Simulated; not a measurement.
**Does relaxation matter for the field gradients of PbF2 with Gd replacing Pb?**

Start: a supercell of PbF2 (fluorite type, Fm-3m) built from a computed structure from the Materials Project (it need not be an observed phase), with all atoms left at the host's positions.

Space group Fm-3m (No. 225); a = 11.8318 Å.

```
site  Wyckoff  site symmetry       x       y       z
  Gd       4a           m-3m  0.0000  0.0000  0.0000
 Pb2      24d           m.mm  0.2500  0.2500  0.0000
 Pb8       4b           m-3m  0.5000  0.5000  0.5000
  F9      32f            .3m  0.3750  0.3750  0.3750
 F12      32f            .3m  0.8750  0.6250  0.6250
```

One atom of each set is listed; the run and its k-mesh use a cell of 24 atoms with edges of 8.37, 8.37, 8.37 Å.

All values are calculated (DFT, PBE, plane waves and PAW, scalar-relativistic, collinear spin, 420 eV cutoff, Γ-centred 3×3×3 k-points, Fermi–Dirac smearing 0.01 eV, cell charge +1), not measured. Start moments as typed (μB): 7 on each Gd, none on the rest.

The largest force at the start is 1.4 eV/Å. Relaxing the ions at fixed cell moves them by 0.194 Å at most (atom 12, F) and 0.115 Å rms.

| site | moved (Å) | first shell before | first shell after | V_zz before (10²¹ V/m²) | η before |
| --- | --- | --- | --- | --- | --- |
| Gd | 0.000 | 8 F at 2.56 Å | 8 F at 2.37 Å | 0.00 | – |
| Pb2 | 0.000 | 8 F at 2.56 Å | 8 F at 2.55–2.63 Å | 4.97 | 0.95 |
| F9 | 0.045 | 4 Pb at 2.56 Å | 4 Pb at 2.55–2.61 Å | -0.23 | 0.00 |
| F12 | 0.194 | 3 Pb at 2.56 Å, 1 Gd at 2.56 Å | 1 Gd at 2.37 Å, 3 Pb at 2.63 Å | 1.76 | 0.00 |

(1) What are V_zz and η after the relaxation?

Results:

(1) 

```json
{"site": "Gd", "V_zz after": "0.00", "η after": "–", "change of V_zz": "0.00"}
{"site": "Pb2", "V_zz after": "-5.98", "η after": "0.51", "change of V_zz": "–"}
{"site": "F9", "V_zz after": "0.11", "η after": "0.00", "change of V_zz": "+0.34"}
{"site": "F12", "V_zz after": "1.15", "η after": "0.00", "change of V_zz": "-0.61"}
```

The largest change of V_zz along a kept axis is on F12, from 1.76 to 1.15. The whole tensor moves most on Pb2, by 1.59 along its most changed direction. In per cent, |V_zz| changes by -35 on F (all sites that start above 0.5, bar those whose gradient vanishes or changes sign or whose main axis turns by over 40°). V_zz changes sign on F9 (same axis). On Pb2 the largest principal value lies along another axis in the second run, so the two V_zz can't be compared directly. Other sites without a gradient aren't listed.

The defect repeats with the cell of 24 atoms, so it feels its images: sites between two images don't show the values beside a lone defect, and zeros or small values of η there can come from the images' arrangement. A uniform background compensates the cell's charge.
Before: Spin–orbit coupling is left out, which by the program's warning shifts gradients at and beside heavy atoms such as Pb by some per cent, and by up to a factor of two. The neighbours have not yet relaxed around the defect (largest force 1.4 eV/Å), so a real crystal will differ.
After: The relaxation keeps the site symmetry m-3m of the start, so the impurity can't leave its site; a start off the site could end lower. Spin–orbit coupling is left out, which by the program's warning shifts gradients at and beside heavy atoms such as Pb by some per cent, and by up to a factor of two.

Cost: of two timed runs behind this (inputs of 24 atoms), the shorter took 47 s of wall time and the longer 2 min, on one thread of Intel Xeon 6975P-C (Granite Rapids). Launch command: `dft run input.yaml --threads 1 --pin off --max-ram 3072MiB --backend cpu --events-out ev --progress --plain --runs-dir out`. The machines were shared with other jobs. The program was a development build.
